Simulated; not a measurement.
## Mo$_{2}$CO$_{2}$ as a free-standing sheet: computed properties

Mo2CO2:
```xyz
5
Lattice="2.8944 0.0000 0.0000 -1.4472 2.5066 0.0000 0.0000 0.0000 36.0000" Properties=species:S:1:pos:R:3 pbc="T T F"
O      0.0000     1.6711    15.4582
Mo     1.4472     0.8355    16.6252
C      0.0000     0.0000    18.0137
Mo     0.0000     1.6711    19.3423
O      0.0000     0.0000    20.5418
```
Free-standing layer in the xy plane with vacuum along z and no interaction between images.

Method: DFT-r²SCAN+D4 with PAW potentials. Lattice and atoms are relaxed at this level; other levels are named.

**Structure**

```json
{
 "In-plane lattice": "a = 2.894 Å",
 "distance_between_the_outermost_nuclei": "5.08 Å"
}
```

**Electronic structure**

```json
{
  "electronic_character": "metallic",
  "work_function": "7.52 from the upper, 6.72 eV from the lower vacuum level",
  "step_of_the_vacuum_level_across_the_layer": "0.80 eV",
  "Gap with spin–orbit coupling": "none"
}
```

**Charges**

```json
{
 "bader_charges": "O -1.04 to -1.00, Mo +1.72 to +1.80, C -1.48 e"
}
```

Space group P3m1 (M2XT2 MXene (mixed sites)-type). The layer was typed in or built on a layer type; whether it exists free-standing was not checked. The r²SCAN+D4 relaxation kept the symmetry of its start; its stability against distortions is not shown here. No spin polarisation was allowed. No Hubbard U is applied. Scalar-relativistic: spin–orbit coupling is off unless named, which matters more the heavier the elements.

Potentials: the later of the program's two PAW sets.
